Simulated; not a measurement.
With plane-wave PAW PBE, GaNi₃ in the Cu3Au type structure (Pm-3m) relaxes to a = 3.585 Å. Ga has 12 nearest neighbours from 2.53 Å (cuboctahedral); Ni has 12 nearest neighbours from 2.53 Å (cuboctahedral). Against the elements it lies at -0.28 eV/atom, with no fitted shifts.

Electronic character: metallic (no gap). The magnetic state found is ferromagnetic. The net moment is 0.20 μB per atom.

The workflow started from a Materials Project entry (that database holds measured and hypothetical structures alike); the Crystallography Open Database copy checked does not list it. Its standing as an ambient phase is unchecked. The cell was relaxed with PBE under the symmetry of its start; its stability against distortions is not shown here. The final state is ferromagnetic, the only order run, not a proven ground state. The references are the lowest solids computed at this level, not always the standard phases. Scalar-relativistic: spin–orbit coupling is off unless named, which matters more the heavier the elements.

Potentials: the later of the program's two PAW sets.
